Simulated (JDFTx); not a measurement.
```yaml
surface: NbB2(1 0 -1 0), B outermost, slab composition Nb2B6
bulk: NbB2, P6/mmm, lattice of mp-450 (not re-optimised)
slab: 8 atoms in 8 planes, 1x1, 5.8 Å between the outermost planes
in-plane cell: 3.111 × 3.345 Å, 10.41 Å²
cell_height: 22.3 Å
sampling: 8×6×1 k mesh, Fermi smearing 0.01 Ha, no spin polarisation
```

Whether this polymorph is the ambient one wasn't checked. Neither spin polarisation nor a larger cell was tried.

Profiles through the double layer of this slab, charged, in linear PCM (GLSSA13), water, 2 M NaCl; PBE, GBRV ultrasoft potentials, plane waves to 20/100 Ha, a modified build of JDFTx. z is the height above the outermost atoms, φ the plane-averaged electrostatic potential energy of an electron (zero in the bulk liquid), ρ_b the bound charge of solvent and ions, s the cavity shape function (0 in the solid, 1 in the liquid).

```
z (Å)  n (e/Å³)     s  φ (eV)  ρ_b (10⁻³ e/Å³)
-----  --------  ----  ------  ---------------
0.82     0.0820  0.00  -0.747             0.55
1.28     0.0226  0.01  -0.331             1.48
1.75     0.0058  0.17  -0.015            -1.00
2.21     0.0015  0.79   0.005             1.11
2.67     0.0004  1.00   0.004             0.47
3.14     0.0001  1.00   0.004             0.14
3.60     0.0000  1.00   0.003             0.04
4.07     0.0000  1.00   0.002             0.01
4.53     0.0000  1.00   0.002             0.01
5.00     0.0000  1.00   0.002             0.00
5.46     0.0000  1.00   0.001             0.00
5.93     0.0000  1.00   0.001             0.00
6.39     0.0000  1.00   0.001             0.00
6.86     0.0000  1.00   0.001             0.00
7.32     0.0000  1.00   0.001             0.00
7.78     0.0000  1.00   0.000             0.00
```

Q: Is the electrode positively or negatively charged, and roughly by how much?

A: Negatively: σ = -2.1 μC/cm² per face. The liquid's bound charge is of the opposite sign overall, and far from the surface φ decays with the screening length (2.1 Å).
